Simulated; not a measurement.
ZrO2:
```
ZrO2
1.0
    5.09862     0.00000     0.00000
    0.00000    10.09025     0.00000
    0.00000     0.00000     5.26996
Zr O
8 16
Direct
  0.75293   0.38445   0.96584
  0.24707   0.61555   0.03416
  0.74707   0.61555   0.46584
  0.25293   0.38445   0.53416
  0.25293   0.11555   0.03416
  0.74707   0.88445   0.96584
  0.24707   0.88445   0.53416
  0.75293   0.11555   0.46584
  0.62801   0.28967   0.62564
  0.37199   0.71033   0.37436
  0.87199   0.71033   0.12564
  0.12801   0.28967   0.87436
  0.12801   0.21033   0.37436
  0.87199   0.78967   0.62564
  0.37199   0.78967   0.87436
  0.62801   0.21033   0.12564
  0.99790   0.47780   0.26122
  0.00210   0.52220   0.73878
  0.50210   0.52220   0.76122
  0.49790   0.47780   0.23878
  0.49790   0.02220   0.73878
  0.50210   0.97780   0.26122
  0.00210   0.97780   0.23878
  0.99790   0.02220   0.76122
```

Relaxed with r²SCAN. Independent-particle spectrum: no excitons, no local fields, no scissors shift; 0.1 eV broadening; ε₁ of the summed bands alone.

Tabulate the dielectric function from r²SCAN in a plane-wave PAW code.



```
E (eV)  ε₁ xx  ε₂ xx  ε₁ yy  ε₂ yy  ε₁ zz  ε₂ zz
------  -----  -----  -----  -----  -----  -----
0.0      4.67   0.00   5.00   0.00   4.83   0.00
0.4      4.68   0.00   5.01   0.00   4.84   0.00
0.8      4.71   0.00   5.04   0.00   4.87   0.00
1.2      4.75   0.00   5.10   0.00   4.92   0.00
1.6      4.82   0.00   5.17   0.00   4.99   0.00
2.0      4.91   0.00   5.28   0.00   5.08   0.00
2.4      5.03   0.00   5.42   0.00   5.21   0.00
2.8      5.18   0.00   5.61   0.00   5.38   0.00
3.2      5.39   0.00   5.86   0.00   5.60   0.00
3.6      5.66   0.00   6.19   0.00   5.90   0.00
4.0      6.04   0.00   6.67   0.00   6.31   0.00
4.4      6.65   0.00   7.56   0.03   6.98   0.01
4.8      7.81   0.35   8.52   0.79   8.25   0.26
5.2      9.03   2.83  10.80   2.13  10.12   2.44
5.6      8.16   2.76   8.95   4.88   7.05   4.70
6.0      8.00   4.98   7.25   5.45   8.16   4.47
6.4      6.81   6.41   7.67   6.24   6.38   6.03
6.8      4.95   5.61   5.86   8.35   5.59   6.24
7.2      4.34   5.26   3.14   8.03   4.48   6.65
7.6      5.15   5.11   3.13   7.32   4.08   5.68
8.0      4.18   6.11   2.41   6.06   4.61   5.81
8.4      5.27   6.13   3.35   6.87   4.99   8.31
8.8      3.83   8.52   2.25   7.39   1.74   8.97
9.2      1.55   8.06   0.59   6.86   0.47   7.75
9.6      0.40   8.25   0.04   6.66  -0.18   7.27
10.0    -1.45   8.16  -0.69   6.32  -1.15   6.38
10.4    -2.61   6.12  -1.26   5.84  -2.00   5.88
10.8    -2.79   5.08  -2.07   4.80  -2.18   4.36
11.2    -3.42   3.68  -2.89   3.85  -2.24   3.77
11.6    -2.53   2.26  -2.27   2.37  -2.06   2.59
12.0    -1.80   1.94  -1.51   2.00  -1.69   2.24
```

From ε at 4.7 eV (xx: 7.47 + 0.15i), find n, k, the normal reflectivity and the absorption coefficient.

n = 2.73, k = 0.027, R = 22 %, α = 2kE/ħc = 13000 cm⁻¹.

With all bands, ε∞ without local fields is 4.93 (xx), 5.24 (yy), 5.07 (zz).

Space group Pbca. The workflow started from a Materials Project entry (that database holds measured and hypothetical structures alike); the Crystallography Open Database copy checked does not list it. It is not the phase usual at ambient conditions (space group No. 14). The cell was relaxed with r²SCAN under the symmetry of its start; whether a distortion lowers the energy is not shown. The run is not spin-polarised. Scalar-relativistic: spin–orbit coupling is off unless named, which matters more the heavier the elements.

Potentials: the earlier of the program's two PAW sets. The files were generated under PBE; for other functionals the program regenerates the frozen cores, and for LDA and PBEsol the local potential too.
